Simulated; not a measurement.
A run. Input:

Input:
```yaml
crystal:
  lattice:
    - [8.1305728949, 0.0, 0.0]
    - [-4.0652864474, 7.0412826743, 0.0]
    - [0.0, 0.0, 3.1145431594]
  atoms:
    - { symbol: Ge, position: [0.8291033145, 0.235352837, 0.75] }
    - { symbol: Ge, position: [0.1708966855, 0.764647163, 0.25] }
    - { symbol: Ge, position: [0.5937504776, 0.8291033145, 0.25] }
    - { symbol: Ge, position: [0.4062495224, 0.1708966855, 0.75] }
    - { symbol: Ge, position: [0.764647163, 0.5937504776, 0.75] }
    - { symbol: Ge, position: [0.235352837, 0.4062495224, 0.25] }
    - { symbol: N, position: [0.6666666667, 0.3333333333, 0.75] }
    - { symbol: N, position: [0.3333333333, 0.6666666667, 0.25] }
    - { symbol: N, position: [0.6695309455, 0.9725048917, 0.75] }
    - { symbol: N, position: [0.3304690545, 0.0274951083, 0.25] }
    - { symbol: N, position: [0.6970260538, 0.6695309455, 0.25] }
    - { symbol: N, position: [0.3029739462, 0.3304690545, 0.75] }
    - { symbol: N, position: [0.0274951083, 0.6970260538, 0.75] }
    - { symbol: N, position: [0.9725048917, 0.3029739462, 0.25] }
kpoints:
  mp_grid: { grid: [4, 4, 9] }
  band_path:
    path:
      - [[0.0, 0.0, 0.0], [0.5, 0.0, 0.0], [0.3333333333, 0.3333333333, 0.0], [0.0, 0.0, 0.0], [0.0, 0.0, 0.5], [0.5, 0.0, 0.5], [0.3333333333, 0.3333333333, 0.5], [0.0, 0.0, 0.5]]  # Γ-M-K-Γ-A-L-H-A
      - [[0.5, 0.0, 0.5], [0.5, 0.0, 0.0]]  # L-M
      - [[0.3333333333, 0.3333333333, 0.5], [0.3333333333, 0.3333333333, 0.0]]  # H-K
      - [VBM, CBM]
    npoints: 7
basis: { xc_grid: 2 }
hamiltonian:
  xc: pbe
  pseudopotentials: { paw: { folder: ./paw }, kind: paw }
scf:
  n_extra_bands: 28
  convergence: { dr2_threshold: 0.0000000001 }
  occupations: { method: fixed }
checkpoint: { write: static.run }
output:
  forces: true
  stress: true
  eigenvalues: true
  cutoff_correction: 700 eV
  dos:
    e_range: [-15.0, 12.0]
    de: 0.05
    nscf_kmesh: { grid: [6, 6, 13] }
    projected: { site_lists: { cell: [Ge, N] } }
```

Output (shortened):

```
Pseudopotential: Ge, paw, valence charge 14
Pseudopotential: N, paw, valence charge 5
Functional definition: PBE
Crystal: 14 atoms, lattice volume = 178.307 Å³
Basis set: ecut = 420 eV, 3509 PW (Γ), exchange–correlation on 120×120×48 points (8 copies of the dense FFT grid, shifted against one another)
Bands: 90, of which v1, the nominal top of the filled ones, is band 62 counted from 1 (61 counted from 0)
Symmetry: 12 space group operations
Space group: P63/m (ITA 176), of the structure as read, at distance tolerance 5.6e-5 Å
k-points: 20 of 144
SCF iter   1: F=—  HF=-28848.906052 eV  |F-HF|=—  |Δ(HF+E_count)|=         —  Δρ=1.21e-1  dr2=2.48e1  ethr=3.10e-3  ⟨swp⟩=5.0  Hψ=5993  notcnv=0  defer=512
preconditioner: auto → Resta (q_TF=auto, 2.568 Å⁻¹)
SCF iter   2: F=—  HF=-28842.147009 eV  |F-HF|=—  |Δ(HF+E_count)|=    6.76e0  Δρ=4.34e-2  dr2=1.53e0  ethr=3.10e-3  ⟨swp⟩=3.0  Hψ=2880  notcnv=0  defer=501
SCF iter   3: F=—  HF=-28842.017036 eV  |F-HF|=—  |Δ(HF+E_count)|=   1.30e-1  Δρ=2.05e-2  dr2=4.31e-1  ethr=1.24e-3  ⟨swp⟩=2.0  Hψ=2089  notcnv=0  defer=515
SCF iter   4: F=—  HF=-28842.013875 eV  |F-HF|=—  |Δ(HF+E_count)|=   3.16e-3  Δρ=2.57e-3  dr2=1.28e-2  ethr=3.48e-4  ⟨swp⟩=3.0  Hψ=2640  notcnv=0  defer=517
SCF iter   5: F=—  HF=-28842.003701 eV  |F-HF|=—  |Δ(HF+E_count)|=   1.02e-2  Δρ=1.45e-3  dr2=2.96e-3  ethr=1.03e-5  ⟨swp⟩=2.0  Hψ=2640  notcnv=0  defer=517
SCF iter   6: F=—  HF=-28842.008171 eV  |F-HF|=—  |Δ(HF+E_count)|=   4.47e-3  Δρ=1.67e-4  dr2=6.21e-5  ethr=2.39e-6  ⟨swp⟩=2.0  Hψ=2040  notcnv=0  defer=517
SCF iter   7: F=—  HF=-28842.008301 eV  |F-HF|=—  |Δ(HF+E_count)|=   1.30e-4  Δρ=5.05e-5  dr2=7.09e-6  ethr=5.01e-8  ⟨swp⟩=2.0  Hψ=1985  notcnv=0  defer=459
SCF iter   8: F=—  HF=-28842.008449 eV  |F-HF|=—  |Δ(HF+E_count)|=   1.48e-4  Δρ=2.51e-5  dr2=1.26e-6  ethr=5.72e-9  ⟨swp⟩=2.8  Hψ=2323  notcnv=0  defer=450
SCF iter  12: F=-28842.008450 eV  HF=-28842.008450 eV  |F-HF|=1.09e-11  |Δ(HF+E_count)|=   1.07e-9  Δρ=2.51e-7  dr2=9.02e-11  ethr=1.00e-12  ⟨swp⟩=11.3  Hψ=11617  notcnv=0
SCF 1 converged in 12 iterations: F = -28842.008450 eV  dr2 = 9.02e-11
NSCF: frozen V_eff on 32 k-points
NSCF: frozen V_eff on 32 k-points
NSCF: frozen V_eff on 32 k-points
NSCF: frozen V_eff on 32 k-points
NSCF: frozen V_eff on 4 k-points
NSCF: frozen V_eff on 3 k-points
NSCF: frozen V_eff on 3 k-points
NSCF: frozen V_eff on 3 k-points
NSCF: frozen V_eff on 3 k-points
NSCF: frozen V_eff on 3 k-points
NSCF: frozen V_eff on 74 k-points
NSCF: frozen V_eff on 56 k-points
SCF converged after 12 iterations
Free energy (F): -28842.008450 eV
Harris-Foulkes:  -28842.008450 eV  (|F-HF|=1.09e-11)
Internal energy: -28842.008450 eV  (E = F + TS)
E sigma→0 (E₀):  -28842.008450 eV
Estimated correction to a cutoff of 700 eV: -0.039609 eV
Fermi energy:    8.459293 eV
--- Per-component energies (eV) ---
  E_band       = -854.451602
  E_kinetic    = 1588.372199
  E_local      = -15470.373944  (includes V_loc(G=0)·N_el)
  E_nonlocal   = 1620.930577
  E_hartree    = 7183.808082
  E_xc         = -896.168729
  E_vxc        = -982.985339  (∫ρ·V_xc dr)
  E_paw        = -13144.445783  (= ΣΔE_a)
  E_vpaw       = -1978.018826  (= ΣTr[D̂ρ^β])
  E_aug_tail   = 0.007079  (compensation charges beyond the density's cutoff)
  E_ewald      = -9724.137932
  E_smearing   =  0.000000  (= −TS)
  E_closure    =  0.000000  (closes the sum)
  Σ components = -28842.008450   (vs F -28842.008450, Δ=0.00e0)
  [band-id]    e_kinetic+e_local+e_nonlocal+2·e_hartree+e_vxc+e_vpaw+e_augmentation_tail = -854.452090   (vs E_band -854.451602, Δ=-4.88e-4)
--- Forces (eV/Å), atoms counted from 1 ---
  atom   1  Ge    -0.00213059    -0.00113953     0.00000000
  atom   2  Ge     0.00213059     0.00113953     0.00000000
  atom   3  Ge    -0.00007844    -0.00241491     0.00000000
  atom   4  Ge     0.00007844     0.00241491     0.00000000
  atom   5  Ge     0.00205216    -0.00127538     0.00000000
  atom   6  Ge    -0.00205216     0.00127538     0.00000000
  atom   7  N      0.00000000     0.00000000     0.00000000
  atom   8  N      0.00000000     0.00000000     0.00000000
  atom   9  N      0.00043126     0.00242202     0.00000000
  atom  10  N     -0.00043126    -0.00242202     0.00000000
  atom  11  N     -0.00188190     0.00158449     0.00000000
  atom  12  N      0.00188190    -0.00158449     0.00000000
  atom  13  N     -0.00231316    -0.00083753     0.00000000
  atom  14  N      0.00231316     0.00083753     0.00000000
  max |Σ_I F_I| component: 4.63e-18 eV/Å
--- Stress (GPa, compression-positive) ---
        0.002206       0.000000       0.000000
        0.000000       0.002206       0.000000
        0.000000       0.000000       0.001201
  P = ⅓ Tr σ = 0.0019 GPa (0.019 kbar)
--- Band table (eV; the first three rows and the last of 20) ---
  k-point 0: bands = ["-16.1194", "-16.0946", "-16.0946", "-16.0907", "-16.0578", "-16.0578", "-16.0508", "-16.0261", "-16.0027", "-15.9911", "-15.9911", "-15.9782", "-15.9782", "-15.9760", "-15.9760", "-15.9661", "-15.9661", "-15.9560", "-15.9111", …
  k-point 1: bands = ["-16.1106", "-16.0882", "-16.0882", "-16.0857", "-16.0512", "-16.0512", "-16.0509", "-16.0207", "-16.0058", "-15.9983", "-15.9983", "-15.9763", "-15.9763", "-15.9684", "-15.9684", "-15.9668", "-15.9668", "-15.9575", "-15.9109", …
  k-point 2: bands = ["-16.0934", "-16.0797", "-16.0784", "-16.0784", "-16.0494", "-16.0494", "-16.0486", "-16.0151", "-15.9993", "-15.9938", "-15.9938", "-15.9700", "-15.9700", "-15.9639", "-15.9639", "-15.9586", "-15.9576", "-15.9576", "-15.9102", …
  k-point 19: bands = ["-16.0894", "-16.0890", "-16.0820", "-16.0789", "-16.0770", "-16.0754", "-16.0221", "-16.0202", "-15.9680", "-15.9675", "-15.9641", "-15.9623", "-15.9547", "-15.9531", "-15.9370", "-15.9353", "-15.9349", "-15.9339", "-15.9105", …
```

Cost: about 100 core-seconds (a rough figure) on shared cores.

Space group P6_3/m. Symmetry was held in the PBE relaxation. Scalar-relativistic: spin–orbit coupling is off unless named, which matters more the heavier the elements.

Potentials: the earlier of the program's two PAW sets.

The program is a plane-wave DFT code.
